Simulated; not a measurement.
**How the vibrations of TiAgHg₂ change with volume**

Method: DFT PBEsol, scalar-relativistic, plane waves, PAW. Plane waves to 420 eV; Γ-centred k mesh 10×10×10; Fermi-Dirac smearing of 0.15 eV. No spin polarisation. Phonons by linear response, acoustic sum rule imposed.

The cell, relaxed at this level:
```cif
data_structure
_symmetry_space_group_name_H-M 'P 1'
_symmetry_Int_Tables_number 1
_cell_length_a 4.7547
_cell_length_b 4.7547
_cell_length_c 3.2829
_cell_angle_alpha 90.000
_cell_angle_beta 90.000
_cell_angle_gamma 90.000
_cell_volume 74.22
loop_
_atom_site_label
_atom_site_type_symbol
_atom_site_fract_x
_atom_site_fract_y
_atom_site_fract_z
_atom_site_occupancy
Ti1 Ti 0.50000 0.50000 0.00000 1
Ag1 Ag 0.00000 0.00000 0.00000 1
Hg1 Hg 0.00000 0.50000 0.50000 1
Hg2 Hg 0.50000 0.00000 0.50000 1
```

In a metal, frequencies depend on the k mesh and the smearing, soft modes most. Spin–orbit coupling is left out, which can shift energies with elements as heavy as these.

Cells at 0.98 and 1.02 times the equilibrium volume were relaxed in shape and atoms as far as symmetry leaves them free; γ = −d ln ν / d ln V, modes matched by rank.

(1) Give the optical frequencies at Γ (cm⁻¹) at the three volumes and the mode Grüneisen parameters.

(2) What pressures hold the two strained cells, and what bulk modulus follows?

Answers

(1)
| 0.98 V | V | 1.02 V | γ | degeneracy |
| --- | --- | --- | --- | --- |
| 6 | 8 | 9 | -12.07 | 2 |
| 68 | 65 | 61 | 2.79 | 1 |
| 108 | 103 | 98 | 2.39 | 1 |
| 138 | 131 | 124 | 2.72 | 2 |
| 151 | 143 | 136 | 2.65 | 1 |
| 195 | 185 | 175 | 2.60 | 2 |

(2) 2.28 GPa at 0.98 V and -2.01 GPa at 1.02 V, so B = −dP/d ln V ≈ 107 GPa.

Wall time of the runs, where recorded: PBEsol fixed-volume relaxation (2 runs, 4 atoms), 74 to 79 s each; PBEsol cell relaxation (4 atoms), 1.8 min; PBEsol phonon run (3 runs), 5.6 to 9.4 min each. They ran on one thread of Arm Neoverse V2 or Intel Xeon Platinum 8488C (Sapphire Rapids). Launch command: `dft run input.yaml --threads 1 --pin off --max-ram 3072MiB --backend cpu --events-out ev --progress --plain --runs-dir out`. Each time covers all that its run computed. The hosts were shared, so the times are rough. The program was a development build.
